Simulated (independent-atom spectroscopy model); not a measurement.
SrIn₂O₄: microprobe k-ratios

Material: SrIn₂O₄, density 6.772 g/cm³ (from a DFT-relaxed cell). Simulated microprobe data: single-scattering Monte Carlo (8000 tracks, Dirac elastic cross sections, Joy-Luo stopping), k-ratios against notional pure-element standards, absorption on the way out, no fluorescence or Coster-Kronig feeding. H to Be give no line. Absorption of lines under 1 keV comes from tables that are poor there, so their k-ratios are uncertain by tens of per cent; lines near an edge of the matrix are ill-defined too.

Beam 25 keV at normal incidence, take-off angle 40°.

```csv
line,mass share (%),k-ratio,k / mass fraction,escaping fraction,mean depth (nm)
Sr Lα,23.0,0.159,0.69,0.44,610
In Lα,60.2,0.524,0.87,0.72,580
O Kα,16.8,0.0221,0.13,0.04,650
```

Run: 1.2 s of CPU time on 1 thread of Intel(R) Xeon(R) Processor @ 2.60GHz (shared host), peak memory 0.87 GiB. The time includes the standards where they had not yet been cached.
